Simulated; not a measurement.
A starting guess for HgSe:

```yaml
crystal:
  lattice:
    - [0.00000, 3.12741, 3.12741]
    - [3.12741, 0.00000, 3.12741]
    - [3.12741, 3.12741, 0.00000]
  atoms:
    - { symbol: Se, position: [0.75000, 0.75000, 0.75000] }
    - { symbol: Hg, position: [0.00000, 0.00000, 0.00000] }
```

Question: What pressure does PBE (plane waves, PAW) find here?

Answer: 0.1 GPa.

Question: Cell and atoms are relaxed under the start's symmetry. What changes?

Answer: The volume grows by 0.4 % and the energy changes by 0 meV/atom; space group F-43m. Structure at the end of this first relaxation, on a coarse k-mesh:
```yaml
crystal:
  lattice:
    - [0.00000, 3.13153, 3.13153]
    - [3.13153, 0.00000, 3.13153]
    - [3.13153, 3.13153, 0.00000]
  atoms:
    - { symbol: Se, position: [0.75000, 0.75000, 0.75000] }
    - { symbol: Hg, position: [0.00000, 0.00000, 0.00000] }
```

The cell was relaxed with PBE under the symmetry of its start. Scalar-relativistic: spin–orbit coupling is off unless named, which matters more the heavier the elements.

Potentials: the later of the program's two PAW sets.
